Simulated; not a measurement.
Values for one crystal, relaxed and computed with r²SCAN in a plane-wave PAW code; other levels are named.

| Item | Value |
|---|---|
| Volume per atom | 9.29 Å³ |
| Band gap | 1.09 eV (direct) |
| Valence-band maximum | at X |
| Conduction-band minimum | at X (3 equivalent valleys) |
| Formation energy from the elements (no fitted shifts) | -1.34 eV/atom |

Question: Which of these materials gives this?
(A) Co3O4, Fd-3m (Co on 16c, Co on 8b, O on 32e)
(B) KAsH2O4, Fdd2 (Pearson symbol oF64)
(C) Sr2ZnWO6, I4/m (Pearson symbol tI20)
(D) YSbO4, P-1 (Pearson symbol aP24)

Answer: A, Co3O4, Fd-3m (Co on 16c, Co on 8b, O on 32e)

The workflow started from a Materials Project entry (that database holds measured and hypothetical structures alike); the Crystallography Open Database files this formula in space group No. 227, but the cells were not matched. Its standing as an ambient phase is unchecked. The cell was relaxed with r²SCAN under the symmetry of its start, as lowered by the spin order; whether a distortion lowers the energy is not shown. The final state is antiferromagnetic, chosen from 2 collinear starts compared on coarse meshes (ties went to the first, and starts can fall back to one state), not a proven ground state. Other orbital occupations within this spin state were not tried. No Hubbard U is applied. Point labels and valley counts follow the cell and symmetry of the run, lower than the named group. The references are the lowest solids computed at this level, not always the standard phases (solids in place of the gases).

Potentials: the later of the program's two PAW sets.
